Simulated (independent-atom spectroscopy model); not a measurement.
**MnCoP: ion backscattering**

Material: MnCoP, density 6.886 g/cm³ (from a cell in the Crystallography Open Database). Simulated ion backscattering from a thin film (Rutherford cross sections with L'Ecuyer screening, mean atomic weights, no energy loss or resonances); ideal resolution, and atoms about as light as the ion give no peak.

Conditions: 2 MeV ⁴He ions, scattering angle 170°.

```tsv
energy (keV)	assignment	relative intensity	kinematic factor	cross section (b/sr)
1194	P	30.2	0.5970	0.286
1497	Mn	85.6	0.7485	0.811
1527	Co	100.0	0.7634	0.947
```

Q: How do the shares of the listed intensity compare with the atomic fractions?

A: Co: 46.3 % of the intensity, 33.3 % of the atoms; Mn: 39.7 % of the intensity, 33.3 % of the atoms; P: 14.0 % of the intensity, 33.3 % of the atoms. The Rutherford cross section grows roughly as Z².
